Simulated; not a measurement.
## Property card for RhPb

RhPb:
```
CELL_PARAMETERS angstrom
      3.32317     0.00000     0.00000
      0.00000     3.32317     0.00000
      0.00000     0.00000     3.32317
ATOMIC_POSITIONS crystal
  Pb 0.00000 0.00000 0.00000
  Rh 0.50000 0.50000 0.50000
```

Space group Pm-3m (No. 221), CsCl type; conventional cell a = 3.3232 Å, b = 3.3232 Å, c = 3.3232 Å, α = 90.00°, β = 90.00°, γ = 90.00°.

Method: DFT-PBEsol with PAW potentials. Geometry: relaxed at this level of theory. Other levels are named where they apply.

**Cell and energy**

```
Item                                                         Result
-----------------------------------------------------  ------------
Volume per atom                                            18.35 Å³
Density                                                 14.03 g/cm³
Formation energy from the elements (no fitted shifts)  0.12 eV/atom
```

**Electronic structure**

```
Property                                                                    Value
------------------------------------  -------------------------------------------
Electronic character                                            metallic (no gap)
Density of states at the Fermi level  1.2 states/eV per atom (mean over ±0.08 eV)
Gap with spin–orbit coupling                                      none (metallic)
```

**Mechanics**

```
Item                                                                           Value
--------------------------------------------  --------------------------------------
Bulk modulus (Birch–Murnaghan fit)                                           136 GPa
Pressure derivative B′                                                           5.4
Elastic constants (relaxed ions, GPa)               C11 = 143, C12 = 133, C44 = 24.4
Mechanical stability                          stable (all eigenvalues of C positive)
Hill bulk and shear moduli                                          136 and 12.9 GPa
Young's modulus                                                             37.5 GPa
Poisson's ratio                                                                 0.45
Debye temperature from the elastic constants                                   123 K
```

**Phonons**

```
Item                                            Value
-----------------------------  ----------------------
Highest zone-centre frequency                118 cm⁻¹
Zone-centre stability          no imaginary mode at Γ
```

The cell is a constructed one: a structure type filled with these elements; neither database checked (COD, Materials Project) lists it. COD files the formula under space group No. 191, so this cell is another polymorph or a model. Its standing as an ambient phase is unchecked. Symmetry was held in the PBEsol relaxation. No spin polarisation was allowed. As this level gives no gap, shear constants depend on the k-mesh and smearing (Fermi–Dirac, 0.1 eV here). As this level gives no gap, phonon frequencies hold no LO–TO term and depend on the k-mesh and smearing (Fermi–Dirac, 0.1 eV here). The references are the lowest solids computed at this level, not always the standard phases. Scalar-relativistic: spin–orbit coupling is off unless named, which matters more the heavier the elements.

Potentials: the earlier of the program's two PAW sets. The files were generated under PBE; for other functionals the program regenerates the frozen cores, and for LDA and PBEsol the local potential too.
